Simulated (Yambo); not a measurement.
Yambo run on Ge3Te2Se (space group P-3m1, No. 164). The wavefunctions are norm-conserving PBE (stringent potentials; Quantum ESPRESSO, 124 Ry, scalar-relativistic) ones on a 3×3×1 mesh (69 occupied bands); a = b = 4.098 Å, c = 10.057 Å, α = β = 90.00°, γ = 120.00°.

Yambo input:

```
rim_cut
gw0
dyson
el_el_corr
HF_and_locXC
cohsex
em1s
RandQpts= 1000000
RandGvec= 1 Ry
EXXRLvcs= 124 Ry
VXCRLvcs= 496 Ry
Chimod= "HARTREE"
% BndsRnXs
 30 | 540 |
%
NGsBlkXs= 12 Ry
% LongDrXs
 1.0 | 1.0 | 1.0 |
%
ExtendOut
% QPkrange
 1 | 1 | 69 | 70 |
%
```

k points by index: 1 = Γ.

The o-*.qp file then holds:

```
#    K-point    Band    Eo [eV]    E [eV]    E-Eo [eV]    Vxc [eV]    Vnlxc [eV]    Sc|Eo [eV]    Re(Z)    Im(Z)
#
    1    69    0.000000    -2.337779    -2.337779    -13.90469    -14.51688    -1.725591    1.000000    0.000000
    1    70    1.483788    -0.425314    -1.909101    -11.99206    -8.504258    -5.396905    1.000000    0.000000
```
(The two width columns are left out.) Convergence of these settings isn't established.

Spin-orbit coupling is not included.

Geometry relaxed with PBEsol.

The structure is a Materials Project entry; no match was found in the copy of COD used, and its stability was not checked.
